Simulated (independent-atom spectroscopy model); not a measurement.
X-ray reflectivity of AlN / LiNbO₃ / HfO₂ / In / InP

Calculated: specular X-ray reflectivity by Parratt recursion with Névot-Croce roughness and Henke factors; no beam divergence or background; θ is the grazing angle of incidence, not 2θ. Photon energy 8047.8 eV; layers from the top.

```
 layer  density (g/cm³)  thickness (nm)  roughness of its top (nm)
   AlN             2.99            9.06                       0.76
LiNbO₃             4.06              28                        0.6
  HfO₂             8.56            17.7                       0.89
    In              6.6            24.4                       0.41
   InP             4.81       substrate                       0.92
```

```csv
θ (°),log₁₀ R
0.06,0.00
0.07,0.00
0.08,0.00
0.09,0.00
0.1,-0.01
0.11,-0.01
0.12,-0.01
0.13,-0.01
0.14,-0.01
0.15,-0.01
0.16,-0.01
0.17,-0.01
0.18,-0.01
0.19,-0.01
0.2,-0.02
0.21,-0.02
0.22,-0.02
0.23,-0.03
0.24,-0.03
0.25,-0.04
0.26,-0.06
0.27,-0.10
0.28,-0.19
0.29,-0.55
0.3,-1.40
0.31,-0.47
0.32,-0.36
0.33,-0.44
0.34,-0.60
0.35,-0.59
0.36,-0.52
0.37,-0.53
0.38,-0.64
0.39,-0.90
0.4,-1.28
0.41,-1.47
0.42,-1.47
0.43,-1.42
0.44,-1.37
0.45,-1.42
0.46,-1.57
0.47,-1.73
0.48,-1.88
0.49,-2.20
0.5,-2.85
0.51,-2.30
0.52,-1.84
0.53,-1.68
0.54,-1.69
0.55,-1.80
0.56,-1.93
0.57,-2.09
0.58,-2.34
0.59,-2.89
0.6,-4.25
0.61,-3.14
0.62,-2.82
0.63,-2.83
0.64,-2.83
0.65,-2.58
```

The reflectivity stays below one half from 0.29° on. Away from its ends the grid shows 5 minima deeper than 0.02 in log₁₀ R, and log₁₀ R is -2.6 at 0.65°.
